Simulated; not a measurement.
# CsAu (Pm-3m), a vibration from a frozen displacement

All numbers below come from an electronic-structure code, DFT PBEsol, scalar-relativistic, plane waves, PAW. The runs took a 420 eV cutoff, a Γ-centred 6×6×6 mesh and Gaussian smearing (0.05 eV). Spin–orbit coupling is left out, which matters for the heavy elements here. No spin polarisation. Energies are free energies at this smearing, counted from the undisturbed cell; pressure is positive in compression.

Reference structure (as given, not relaxed at this level; it stands at -0.8 GPa):

```yaml
crystal:
  lattice:
    - [4.25800, 0.00000, 0.00000]
    - [0.00000, 4.25800, 0.00000]
    - [0.00000, 0.00000, 4.25800]
  atoms:
    - { symbol: Cs, position: [0.50000, 0.50000, 0.50000] }
    - { symbol: Au, position: [0.00000, 0.00000, 0.00000] }
```

Every Cs atom is moved by x along the Cartesian unit vector (-0.577, -0.577, -0.577); the cell and all other atoms stay fixed. The cell's volume is 77.20 Å³; the moved atoms weigh 132.905 u together and the others 196.967 u. Some rows repeat others by symmetry and weren't run.

| x (Å) | ΔE (meV/cell) | total force on the moved atoms along the move (eV/Å) | pressure (GPa) |
| --- | --- | --- | --- |
| -0.2000 | 15.20 | 0.1569 | -0.7065 |
| -0.1750 | 11.55 | 0.1353 | -0.7395 |
| -0.1500 | 8.43 | 0.1145 | -0.7679 |
| -0.1250 | 5.82 | 0.0942 | -0.7918 |
| -0.1000 | 3.71 | 0.0748 | -0.8113 |
| -0.0750 | 2.08 | 0.0556 | -0.8264 |
| -0.0500 | 0.92 | 0.0369 | -0.8372 |
| -0.0250 | 0.23 | 0.0184 | -0.8437 |
| 0.0000 | 0.00 | 0.0000 | -0.8458 |
| 0.0250 | 0.23 | -0.0184 | -0.8437 |
| 0.0500 | 0.92 | -0.0369 | -0.8372 |
| 0.0750 | 2.08 | -0.0556 | -0.8264 |
| 0.1000 | 3.71 | -0.0748 | -0.8113 |
| 0.1250 | 5.82 | -0.0942 | -0.7918 |
| 0.1500 | 8.43 | -0.1145 | -0.7679 |
| 0.1750 | 11.55 | -0.1353 | -0.7395 |
| 0.2000 | 15.20 | -0.1569 | -0.7065 |

What frequency belongs to this motion?

The force constant is k = −dF/dx = 0.734 eV/Å², from the parabola through x = -0.0250, 0 and 0.0250. In every cell the moved atoms swing against the rest, so the mass is μ = m₁m₂/(m₁ + m₂) = 79.358 u, and ν̃ = 521.5 cm⁻¹ × √(|k|/μ) = 50 cm⁻¹. To first order in x, and within 1 %, the force on every atom lies along the move and, within each of the two groups, in proportion to the atom's mass, so this is itself a mode at the zone centre of this cell, taken without macroscopic field (the transverse frequency in a polar insulator).

How far does the harmonic law reach?

At x = -0.200 Å, kx²/2 = 14.69 meV against the computed 15.20 meV (+3.5 %): the well is still close to harmonic there.

Run times: 9 of the runs behind this (PBEsol single point; inputs of 2 atoms) took 0.83 to 2 s of wall time each (median 1.6 s), on one thread (processor not recorded). Launch command: `dft run input.yaml --threads 1 --pin off --max-ram 1228MiB --backend cpu --events-out ev --progress --plain --runs-dir out`. The program was a development build.
